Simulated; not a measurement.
Input:

PbS (rock salt)

```cif
data_Pb4S4
_chemical_formula_sum 'Pb4 S4'
_space_group_name_H-M_alt 'Fm-3m'
_space_group_IT_number 225
_space_group_name_Hall '-F 4 2 3'
_cell_length_a 5.90270
_cell_length_b 5.90270
_cell_length_c 5.90270
_cell_angle_alpha 90.000
_cell_angle_beta 90.000
_cell_angle_gamma 90.000
loop_
_atom_site_label
_atom_site_type_symbol
_atom_site_symmetry_multiplicity
_atom_site_Wyckoff_symbol
_atom_site_fract_x
_atom_site_fract_y
_atom_site_fract_z
_atom_site_occupancy
Pb1 Pb 4 b 0.50000 0.50000 0.50000 1
S1 S 4 a 0.00000 0.00000 0.00000 1
```
(The calculation used a cell of 2 atoms; values per cell refer to that cell.)

The volume is varied about the relaxed value V₀ at fixed cell shape. Symmetry pins the atoms to their sites.

Computed with PBEsol (plane waves to 420 eV, PAW, scalar-relativistic). k mesh 10×10×10 (Γ-centred), Fermi-Dirac smearing 0.05 eV. Energies are smeared free energies. Compression counts positive. PbS was relaxed with its symmetry unable to fall. Spin-orbit coupling is left out, though Pb is heavy. The relaxation of PbS began in P3_121 and ended in this group. The zero of ΔE is the relaxed starting cell.

The scan covers V/V₀ from 0.900 to 1.100 in 9 points.

What is ΔE at V/V₀ = 1.100?

40.6 meV/atom.

What pressure does the cell carry at V/V₀ = 0.900?

7.82 GPa.

What is ΔE at V/V₀ = 0.900?

57.2 meV/atom.

(A scan under strain: stresses follow from slopes of the energy per volume, elastic moduli from its curvatures.)
